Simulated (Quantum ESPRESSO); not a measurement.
```
CELL_PARAMETERS angstrom
      1.90651    -7.49948     0.00000
      1.90651     7.49948     0.00000
      0.00000     0.00000     6.51042
ATOMIC_POSITIONS crystal
  Rb 0.62044 0.37956 0.16641
  Rb 0.37956 0.62044 0.66641
  Al 0.88422 0.11578 0.14443
  Al 0.11578 0.88422 0.64443
  H  0.80844 0.19156 0.96497
  H  0.19156 0.80844 0.46497
  H  0.39061 0.60939 0.15302
  H  0.60939 0.39061 0.65302
  H  0.01482 0.98518 0.54625
  H  0.98518 0.01482 0.04625
  H  0.84769 0.15231 0.37932
  H  0.15231 0.84769 0.87932
```
The geometry is a computed Materials Project entry, not a measured one. It is RbAlH4 in Cmc2₁; whether this form has been observed was not checked. Stability against distortions was not tested.

A lattice sum over point charges, one formal value an element (Rb +1, Al +3, H -1), with no Sternheimer factor, costs far less than a self-consistent run. Taken along the main axis of each site's self-consistent tensor, it gives:

```json
[
 {"site": "Rb (atoms 1, 2)", "V along that axis, point charges (a.u.)": "0.000"},
 {"site": "Al (atoms 3, 4)", "V along that axis, point charges (a.u.)": "0.029"},
 {"site": "H1 (atoms 5, 6)", "V along that axis, point charges (a.u.)": "0.174"},
 {"site": "H2 (atoms 7, 8)", "V along that axis, point charges (a.u.)": "0.200"},
 {"site": "H3 (atoms 9, 10)", "V along that axis, point charges (a.u.)": "0.171"},
 {"site": "H4 (atoms 11, 12)", "V along that axis, point charges (a.u.)": "0.193"}
]
```

**Question.** How do the values of a PBE PAW density (pw.x of a modified build of Quantum ESPRESSO, JTH datasets) with the all-electron reconstruction of Petrilli and co-workers compare?

**Answer.** 
```csv
site,"Vzz, PAW (a.u.)",PAW over point charges
Rb,-0.260,–
Al,0.404,14
H1,0.088,0.5
H2,0.075,0.4
H3,0.087,0.5
H4,0.097,0.5
```
  Cores are frozen. Against all-electron runs on small test molecules, this scheme's |Vzz| missed by −7 % on Al, −3 to +1 % on H. Rb had no test against all-electron runs.
